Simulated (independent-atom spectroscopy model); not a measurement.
# Ion backscattering of MnV₂Ga₂Co₃

Material: MnV₂Ga₂Co₃, density 8.279 g/cm³ (from a DFT-relaxed cell). Simulated ion backscattering from a thin film (Rutherford cross sections with L'Ecuyer screening, mean atomic weights, no energy loss or resonances); ideal resolution, and atoms about as light as the ion give no peak.

Input settings:

```yaml
task: "rbs"
elements: ["Mn", "V", "Ga", "Co"]
counts: [1, 2, 2, 3]
density: 8.279   # g/cm^3
ion: "Li"
ion_energy: 3.0   # MeV
scattering_angle: 120   # deg
```

Conditions: 3 MeV ⁷Li ions, scattering angle 120°.

```
energy (keV)  assignment  relative intensity  kinematic factor  cross section (b/sr)
        1979           V                48.1            0.6596                  1.19
        2040          Mn                28.5            0.6801                  1.41
        2095          Co               100.0            0.6983                  1.65
        2216          Ga                88.2            0.7386                  2.18
```

Q: How do the shares of the listed intensity compare with the atomic fractions?

A: Co: 37.8 % of the intensity, 37.5 % of the atoms; Ga: 33.3 % of the intensity, 25.0 % of the atoms; V: 18.2 % of the intensity, 25.0 % of the atoms; Mn: 10.8 % of the intensity, 12.5 % of the atoms. The Rutherford cross section grows roughly as Z².
